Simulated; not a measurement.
How the vibrations of Li$_{3}$Au change with volume

Computed with DFT LDA, scalar-relativistic, plane waves, PAW. Cutoff 420 eV, 12×12×12 k-points (Γ-centred), Fermi-Dirac smearing of 0.15 eV. No spin polarisation. Phonons by linear response, acoustic sum rule imposed.

The cell, relaxed at this level:
```cif
data_structure
_symmetry_space_group_name_H-M 'Fm-3m'
_symmetry_Int_Tables_number 225
_cell_length_a 6.1012
_cell_length_b 6.1012
_cell_length_c 6.1012
_cell_angle_alpha 90.000
_cell_angle_beta 90.000
_cell_angle_gamma 90.000
_cell_volume 227.11
loop_
_atom_site_label
_atom_site_type_symbol
_atom_site_symmetry_multiplicity
_atom_site_Wyckoff_symbol
_atom_site_fract_x
_atom_site_fract_y
_atom_site_fract_z
_atom_site_occupancy
Li1 Li 8 c 0.25000 0.75000 0.75000 1
Li2 Li 4 b 0.50000 0.00000 0.00000 1
Au1 Au 4 a 0.00000 0.00000 0.00000 1
```

In a metal, frequencies depend on the k mesh and the smearing, soft modes most. Spin–orbit coupling is left out, which can shift energies with elements as heavy as these.

Cells at 0.98 and 1.02 times the equilibrium volume were relaxed in shape and atoms as far as symmetry leaves them free; γ = −d ln ν / d ln V, modes matched by rank.

(1) Give the optical frequencies at Γ (cm⁻¹) at the three volumes and the mode Grüneisen parameters.

(2) What pressures hold the two strained cells, and what bulk modulus follows?

## Answers

(1)
| 0.98 V | V | 1.02 V | γ | degeneracy |
| --- | --- | --- | --- | --- |
| 195 | 186 | 177 | 2.41 | 3 |
| 396 | 388 | 380 | 1.00 | 3 |
| 402 | 392 | 382 | 1.24 | 3 |

(2) 0.88 GPa at 0.98 V and -0.80 GPa at 1.02 V, so B = −dP/d ln V ≈ 42 GPa.

Wall time of the runs, where recorded: LDA single point (2 runs, 4 atoms), 3.3 s each; LDA cell relaxation (4 atoms), 11 s; LDA phonon run (3 runs), 57 to 58 s each. They ran on one thread of Arm Neoverse V1. Launch command: `dft run input.yaml --threads 1 --pin off --max-ram 3072MiB --backend cpu --events-out ev --progress --plain --runs-dir out`. Each time covers all that its run computed. The hosts were shared with other jobs. The program was a development build.
